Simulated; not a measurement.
According to PBEsol in a plane-wave PAW code, ZnCu$_{2}$GeS$_{4}$ in the tetragonal phase (I-42m; Zn on 2a, Cu on 4d, Ge on 2b, S on 8i) relaxes to a = 5.255 Å, c = 10.528 Å. Zn has 4 nearest neighbours from 2.34 Å (tetrahedral); Cu has 4 nearest neighbours from 2.25 Å (tetrahedral); Ge has 4 nearest neighbours from 2.26 Å (tetrahedral); S has 4 nearest neighbours from 2.25 Å (tetrahedral). Against the elements it lies at -0.48 eV/atom, with no fitted shifts.

The Kohn–Sham gap is 0.40 eV (direct). The valence maximum lies at Γ and the conduction minimum at Γ. The screened hybrid HSE06 puts the gap at 1.60 eV. Gap from PBEsol with spin–orbit coupling: 0.39 eV. Electrons at the band edge weigh 0.097, 0.097, 0.12 mₑ (principal values).

The bulk modulus is 85.9 GPa. The relaxed-ion elastic constants in GPa are C11 = 115, C12 = 71.5, C13 = 71.2, C33 = 116, C44 = 50.3, C66 = 49.9. The elastic constants imply a Debye temperature near 359 K. Perturbation theory gives ε∞ = 9.90 (xx = yy), 10.8 (zz). Born charges are Zn +2.09, Cu +0.65, Ge +2.90, S -1.57 e. Bader charges are Zn +0.85, Cu +0.46, Ge +1.23, S -0.75 e.

The first step of the workflow began from a Materials Project structure, measured or hypothetical; the Crystallography Open Database copy checked does not list it. Its standing as an ambient phase is unchecked. Symmetry was held in the PBEsol relaxation; whether a distortion lowers the energy is not shown. No spin polarisation was allowed. The references are the lowest solids computed at this level, not always the standard phases. Spin–orbit coupling is left out wherever it is not named.

Potentials: the later of the program's two PAW sets.
